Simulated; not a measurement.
**Cs3Al2F9 — quadrupolar parameters**

The cell is a structure deposited in the COD, ions relaxed with PBE at fixed cell.

```
Cs Al F
1.0
     6.25350    0.00000    0.00000
    -3.12675    5.41569    0.00000
     0.00000    0.00000   14.71930
Cs Al F
6 4 18
Cartesian
  0.0000 3.6105 11.0395
  3.1268 1.8052 3.6798
  0.0000 3.6105 6.4166
  3.1268 1.8052 13.7763
  0.0000 3.6105 0.9430
  3.1268 1.8052 8.3027
  0.0000 0.0000 2.3047
  0.0000 0.0000 9.6643
  0.0000 0.0000 5.0550
  0.0000 0.0000 12.4146
  0.0000 1.3811 3.6798
  5.0574 0.6905 11.0395
  1.9307 4.7251 3.6798
  3.1268 4.0346 11.0395
  -1.9307 4.7251 3.6798
  1.1961 0.6905 11.0395
  1.3387 0.7729 1.4677
  0.0000 1.5458 8.8274
  4.9148 0.7729 1.4677
  1.7880 4.6428 8.8274
  3.1268 3.8699 1.4677
  -1.7880 4.6428 8.8274
  3.1268 3.8699 5.8919
  1.7880 4.6428 13.2516
  4.9148 0.7729 5.8919
  0.0000 1.5458 13.2516
  1.3387 0.7729 5.8919
  -1.7880 4.6428 13.2516
```

Atom numbers follow the list; atoms alike are taken as one site, whose name carries the number of the first.

All values are calculated (DFT, PBE, plane waves and PAW, scalar-relativistic, 420 eV cutoff, Γ-centred 4×4×2 k-points, Fermi–Dirac smearing 0.02 eV), not measured.

C_Q = eQV_zz/h, which is 24.18 MHz for Q = 1 b and V_zz = 10²¹ V/m²; η = (V_xx − V_yy)/V_zz.

133Cs: I = 7/2, Q = -3.430 mb; ²⁷Al: I = 5/2, Q = 146.6 mb. Q values from Pyykkö, Mol. Phys. 116, 1328 (2018).

| site | atoms (order as listed) | first shell | V_xx, V_yy, V_zz (10²¹ V/m²) | η | C_Q (MHz) |
| --- | --- | --- | --- | --- | --- |
| Cs1 | 1, 2 | 12 F at 3.03–3.16 Å | 1.02, 1.02, -2.04 | 0.00 | 0.169 |
| Cs3 | 3, 4, 5, 6 | 12 F at 3.17–3.53 Å | -2.25, -2.25, 4.49 | 0.00 | -0.372 |
| Al | 7, 8, 9, 10 | 6 F at 1.76–1.95 Å | -0.42, -0.42, 0.84 | 0.00 | 2.96 |
| F11 | 11, 12, 13, 14, 15, 16 | 2 Al at 1.95 Å, angle 90°; also 2 Cs at 3.16 Å | 2.37, 4.20, -6.58 | 0.28 | – |
| F17 | 17, 18, 19, 20, 21, 22, … | 1 Al at 1.76 Å; also 4 Cs at 3.03–3.18 Å | -2.58, -4.23, 6.81 | 0.24 | – |

An axis of threefold or higher order runs through Cs1, Cs3 and Al, so V_zz lies along it and η is zero. At F11 V_zz stands upright on the plane of its two bonds (within 1°). At F17 V_zz points along its bond to Al (within 1°).

F has no stable isotope with a ground-state quadrupole moment in the table, so no C_Q is given.

Without spin–orbit coupling (the program notes it for Cs) the gradients can shift by some per cent, and by up to a factor of two, as the program warns. The database positions were far from equilibrium, so the relaxed structure may not be the compound's real one.

Run time: the run behind this (28 atoms in its input) took 2.5 min (wall time) on 2 threads of Arm Neoverse N1, with a peak memory of 1.2 GiB. Launch command: `dft run input.yaml --threads 2 --pin off --max-ram 5120MiB --backend cpu --events-out ev --progress --plain --runs-dir out`. The host was shared, and the program was a development build.
